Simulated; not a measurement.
Formation energies at 0 K from the unnamed program at the r²SCAN level (PAW), against the elements in the same set-up, with no fitted corrections:

```json
[
 {"phase": "SiGe3, P-4m2 (Si on 1a, Ge on 2g, Ge on 1c)", "ΔH_f (eV/atom)": "0.008"},
 {"phase": "SiGe, I-4m2 (Pearson symbol tI20)", "ΔH_f (eV/atom)": "0.008"},
 {"phase": "Si3Ge, P-4m2 (Si on 2g, Si on 1a, Ge on 1c)", "ΔH_f (eV/atom)": "0.008"}
]
```

All three ordered compounds lie about 8 meV/atom above the separate elements, so none of them is stable at 0 K. The entropy of mixing, which favours the disordered alloy on heating, is left out here. Only these three orderings were computed; others could change the result.

Typed or built starts, not in the databases checked: Si3Ge, P-4m2 (Si on 2g, Si on 1a, Ge on 1c); SiGe3, P-4m2 (Si on 1a, Ge on 2g, Ge on 1c); SiGe, I-4m2 (Pearson symbol tI20). All cells were relaxed under the symmetry of their starts (and spin orders); stability against distortions was not tested throughout. Scalar-relativistic: spin–orbit coupling is off unless named, which matters more the heavier the elements.

Potentials: the earlier of the program's two PAW sets.

Formation energies count from the lowest solids of the elements computed at the same level, not from gases.
